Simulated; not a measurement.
BN:
Space group Cm (No. 8); a = 4.327 Å, b = 2.499 Å, c = 3.595 Å, α = γ = 90.00°, β = 113.78°

| atom | site | symmetry | x | y | z |
|---|---|---|---|---|---|
| B | 2a | m | 0.0028 | 0.0000 | 0.9938 |
| N | 2a | m | 0.3359 | 0.0000 | 0.9930 |
(The calculation used a cell of 2 atoms; values per cell refer to that cell.)

Relaxed with r²SCAN+D4. Plane-wave PAW r²SCAN+D4 gives a gap of 4.68 eV.

Question: What gap does HSE06 give on the same cell (PAW)?

Answer: 5.43 eV, 0.75 eV more. The hybrid was solved on a coarser mesh and at the k-points of the r²SCAN+D4 band edges; the gap given is the minimum over both.

Cost on shared cores: the r²SCAN+D4 run (SCF on a 13×13×8 mesh, then bands and DOS) roughly 50 core-seconds, the HSE06 run (SCF on 10×10×6, then a few points) roughly 60 core-seconds; the tasks are unlike.

The first step of the workflow began from a Materials Project structure, measured or hypothetical; the Crystallography Open Database copy checked does not list it. It is a layered form, but not the common hexagonal one (space group No. 194), nor is it cubic (No. 216) or wurtzite (No. 186) BN. The cell lies within 0.08 Å of space group R3m, so the lower symmetry may be a remainder of the relaxation. The cell was relaxed with r²SCAN+D4 under the symmetry of its start; its stability against distortions is not shown here.

Potentials: the later of the program's two PAW sets.
